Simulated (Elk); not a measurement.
An inverse problem

Cell vectors (Å):

```
3.6410 0.0000 0.0000
0.0000 3.6410 0.0000
0.0000 0.0000 3.6410
```

```tsv
atom	a	b	c
Lu	0.5000	0.5000	0.5000
X	0.0000	0.0000	0.0000
```

The calculation used LDA, all-electron APW+lo in Elk 11.2.3 with local patches, scalar-relativistic. k mesh 12×12×12, line width of 0.190 eV, RKmax 7.5.

Independent-particle optical response of a crystal from Kohn-Sham bands on the k mesh, Lorentzian lines, Drude term, no local fields or excitons; Cartesian axes as in the cell vectors.

* Line width: 0.1905 eV
* Further gaussian width: 0.3 eV

```csv
photon energy (eV),dielectric imag xx
0.8,27.2
1.6,19.9
2.4,14.02
3.2,10.67
4,7.3
4.8,5.17
5.6,5.49
6.4,5.41
7.2,2.82
8,1.72
8.8,1.55
9.6,1.66
10.4,1.44
11.2,0.98
12,0.66
12.8,0.51
13.6,0.42
14.4,0.48
15.2,0.47
16,0.45
16.8,0.4
17.6,0.47
18.4,0.48
19.2,0.5
20,0.42
20.8,0.37
21.6,0.39
22.4,0.39
23.2,0.36
24,0.38
24.8,0.42
```

Task: All X atoms are one element. Which one was computed?

Result: Cd; the crystal is LuCd (Pm-3m, a database entry that needn't be its stable phase).

Caveats: filled d bands lie too high at this level, so their transitions start too early; this read-out of Elk was held against a second program or published values on a few crystals only; spectra summed at the mesh points alone.

Time and hardware: the Elk run behind this (2 atoms in its input) took 19 s of wall time on one thread of Arm Neoverse V1. The command was `OMP_NUM_THREADS=1 elk`. The host was shared with other jobs, which can slow a run.
